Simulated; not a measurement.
## Cu$_{2}$SnHgS$_{4}$: settings compared

Launch command:

```bash
dft run input.yaml --threads 1 --pin off --max-ram 2560MiB --backend cpu --events-out ev --progress --plain --runs-dir out
```

Input:

```yaml
crystal:
  lattice:
    - [-2.80099711, 2.80099711, 5.45159838]
    - [2.80099711, -2.80099711, 5.45159838]
    - [2.80099711, 2.80099711, -5.45159838]
  atoms:
    - { symbol: Hg, position: [0.0, 0.0, 0.0] }
    - { symbol: Sn, position: [0.5, 0.5, 0.0] }
    - { symbol: Cu, position: [0.25, 0.75, 0.5] }
    - { symbol: Cu, position: [0.75, 0.25, 0.5] }
    - { symbol: S, position: [0.60342, 0.60342, 0.4804] }
    - { symbol: S, position: [0.39658, 0.87698, 0.0] }
    - { symbol: S, position: [0.12302, 0.12302, 0.5196] }
    - { symbol: S, position: [0.87698, 0.39658, 0.0] }
kpoints:
  mp_grid: { grid: [5, 5, 5], shift: [0, 0, 0] }
magnetization:
  spin_polarized: true
scf:
  occupations: { method: fermi_dirac }
hamiltonian:
  pseudopotentials: { kind: paw }
  xc: r2scan
basis:
  ecutwfc: 500
output:
  forces: true
  stress: true
  eigenvalues: true
```

Origin of the cell: a database entry, scaled a little.

The smearing width isn't typed, so it takes its default of 0.1 eV.

Output of this run (shortened):

```
SCF iter   1: F=—  HF=-36755.367980 eV  Δρ=1.65e-2  dr2=2.14e0  dr2_τ=1.81e-2  dr2_m=0.00e0  M=0.000 μB ∫|m|=0.000 μB
SCF iter   2: F=—  HF=-36752.169660 eV  Δρ=5.01e-2  dr2=3.40e0  dr2_τ=2.29e-2  dr2_m=1.12e0  M=2.744 μB ∫|m|=2.767 μB
SCF iter   3: F=—  HF=-36754.921629 eV  Δρ=2.93e-2  dr2=9.69e-1  dr2_τ=1.73e-2  dr2_m=8.78e-1  M=0.020 μB ∫|m|=0.404 μB  defer=68
SCF iter   4: F=—  HF=-36755.047562 eV  Δρ=2.07e-2  dr2=5.54e-1  dr2_τ=4.72e-3  dr2_m=4.73e-1  M=0.016 μB ∫|m|=0.263 μB  defer=61
SCF iter   5: F=—  HF=-36755.352724 eV  Δρ=1.28e-2  dr2=6.50e-1  dr2_τ=9.58e-4  dr2_m=7.43e-4  M=0.000 μB ∫|m|=0.041 μB  defer=62
[… 3 lines left out …]
SCF iter   9: F=—  HF=-36755.242044 eV  Δρ=2.14e-4  dr2=4.24e-4  dr2_τ=1.22e-6  dr2_m=0.00e0  M=0.000 μB ∫|m|=0.000 μB  defer=10
SCF iter  10: F=—  HF=-36755.242142 eV  Δρ=3.92e-5  dr2=7.84e-6  dr2_τ=1.12e-7  dr2_m=0.00e0  M=0.000 μB ∫|m|=0.000 μB  defer=9
SCF iter  11: F=—  HF=-36755.242109 eV  Δρ=3.50e-5  dr2=5.38e-6  dr2_τ=8.67e-9  dr2_m=0.00e0  M=0.000 μB ∫|m|=0.000 μB  defer=9
SCF iter  12: F=—  HF=-36755.242109 eV  Δρ=6.21e-6  dr2=1.59e-7  dr2_τ=1.58e-9  dr2_m=0.00e0  M=0.000 μB ∫|m|=0.000 μB  defer=9
SCF iter  13: F=-36755.242109 eV  HF=-36755.242109 eV  Δρ=2.81e-6  dr2=3.83e-8  dr2_τ=8.71e-11  dr2_m=0.00e0  M=0.000 μB ∫|m|=0.000 μB
SCF 1 converged in 13 iterations: F = -36755.242109 eV  dr2 = 3.83e-8
SCF converged after 13 iterations
Magnetization: 0.0000 μB (48.0000 up, 48.0000 down)
Absolute magnetization: 0.0000 μB (∫|ρ↑−ρ↓|)
Spin contamination: 0.0000 ħ² per cell (⟨S²⟩ above its minimum at these occupations)
Per-site moments (μB) at R_I (Å): [(0.0, 1.048469), (0.0, 0.997309), (0.0, 0.963230), (0.0, 0.963230), (0.0, 0.963230), (0.0, 0.963230), (0.0, 0.963230), (0.0, 0.963230)]
Free energy (F): -36755.242109 eV
Harris-Foulkes:  -36755.242109 eV  (|F-HF|=7.84e-9)
Internal energy: -36755.234191 eV  (E = F + TS)
E sigma→0 (E₀):  -36755.238150 eV
Entropy (-TS):   -0.007918 eV (-0.990 meV/atom)
Fermi energy:    8.678880 eV
--- Per-component energies (eV) ---
  E_band       = -1683.640464
  E_kinetic    = 1815.490923
  E_local      = -16270.627321  (includes V_loc(G=0)·N_el)
  E_nonlocal   = 967.349057
  E_hartree    = 7310.319976
  E_xc         = -1111.869407
  E_vxc        = -1013.416264  (∫ρ·V_xc dr)
  E_paw        = -19946.429390  (= ΣΔE_a)
  E_vpaw       = -1864.375773  (= ΣTr[D̂ρ^β])
  E_aug_tail   = 0.000684  (compensation charges beyond the density's cutoff)
  E_vtau       = 61.321350  (kinetic-family band-sum trace: ∫τ·v_τ [+ j·A + Jᵃ·Aᵃ] dr)
  E_ewald      = -9519.013822
  E_core_change = -0.454891  (= ΣΔE_core)
  E_smearing   = -0.007918  (= −TS)
[… 6 lines left out …]
  atom   4  Cu     0.000000    -0.000000     0.000000
  atom   5  S      0.023598     0.023598    -0.488650
  atom   6  S      0.023598    -0.023598     0.488650
  atom   7  S     -0.023598    -0.023598    -0.488650
  atom   8  S     -0.023598     0.023598     0.488650
  max |Σ_I F_I| component: 1.91e-16 eV/Å
--- Stress (GPa, compression-positive) ---
        0.079516       0.000000      -0.000000
        0.000000       0.079516       0.000000
       -0.000000       0.000000       0.678559
  P = ⅓ Tr σ = 0.2792 GPa (2.792 kbar)
```

The same input was run again with these changes:

1. `basis.ecutrho_ratio` default → 4
2. `magnetization` { spin_polarized: true } → { spin_polarized: true } (starts: ferro); `scf.occupations.width` default → 0.01; `accuracy` default → medium; typed moments: Hg1 3, Sn2 1, Cu3 1, Cu4 3, S5 1, S6 1, S7 2, S8 3
3. `scf.mixing.algorithm` default → broyden; `scf.mixing.beta` default → 0.05
4. `scf.algorithm` default → density_mixing; `basis.xc_grid` default → 2

```tsv
run	end	SCF iterations	P (GPa)	max force component (eV/Å)	moment (μB)	ΔE(σ→0) (meV/atom)
base	converged	13	0.28	0.489	0.00	0
1	converged	13	0.28	0.489	0.00	0.00
2	converged	19	0.24	0.483	0.00	0.08
3	converged	21	0.28	0.489	0.00	0.00
4	converged	13	0.28	0.489	0.00	0.07
```

Energies are compared only where functional, datasets, charge and starting cell are the same.

Caveats of the base run: no moments, though an odd count or open d shells may carry them; no spin-orbit coupling, though heavy elements are present; spin is on but no moment was typed; the k mesh is coarse if the cell is a metal.

Run 2: a starting moment was lost.

The base run ran for 28 s on 1 thread of Intel(R) Xeon(R) 6975P-C (Granite Rapids) (shared host), peak memory 1.1 GiB, from the program's own first density.
